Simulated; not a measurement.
A starting guess for HfO2:

```yaml
crystal:
  lattice:
    - [4.08096, 0.00000, 0.00000]
    - [0.00000, 4.98078, 0.00000]
    - [0.00000, 0.00000, 3.10934]
  atoms:
    - { symbol: Hf, position: [0.00000, 0.00000, 0.00000] }
    - { symbol: Hf, position: [0.50000, 0.50000, 0.50000] }
    - { symbol: O, position: [0.20040, 0.37870, 0.00000] }
    - { symbol: O, position: [0.70040, 0.12130, 0.50000] }
    - { symbol: O, position: [0.29960, 0.87870, 0.50000] }
    - { symbol: O, position: [0.79960, 0.62130, 0.00000] }
```

Question: What pressure and largest force component does DFT-PBEsol with PAW potentials find here?

Answer: 25.7 GPa and 3.26 eV/Å.

Question: Cell and atoms are relaxed under the start's symmetry. What changes?

Answer: The volume grows by 18.5 % and the energy changes by -486 meV/atom; space group P4_2/mnm (from Pnnm). Structure at the end of this first relaxation, on a coarse k-mesh:
```yaml
crystal:
  lattice:
    - [4.82973, 0.00000, 0.00000]
    - [0.00000, 4.83063, 0.00000]
    - [0.00000, 0.00000, 3.20966]
  atoms:
    - { symbol: Hf, position: [0.00000, 0.00000, 0.00000] }
    - { symbol: Hf, position: [0.50000, 0.50000, 0.50000] }
    - { symbol: O, position: [0.30499, 0.30506, 0.00000] }
    - { symbol: O, position: [0.80499, 0.19494, 0.50000] }
    - { symbol: O, position: [0.19501, 0.80506, 0.50000] }
    - { symbol: O, position: [0.69501, 0.69494, 0.00000] }
```

A made-up cell: these elements were put on the sites of a structure type; the Crystallography Open Database copy checked does not list it. It is not the phase usual at ambient conditions (monoclinic, space group No. 14). Symmetry was held in the PBEsol relaxation; whether a distortion lowers the energy is not shown. The run is not spin-polarised. Scalar-relativistic: spin–orbit coupling is off unless named, which matters more the heavier the elements.

Potentials: the later of the program's two PAW sets.
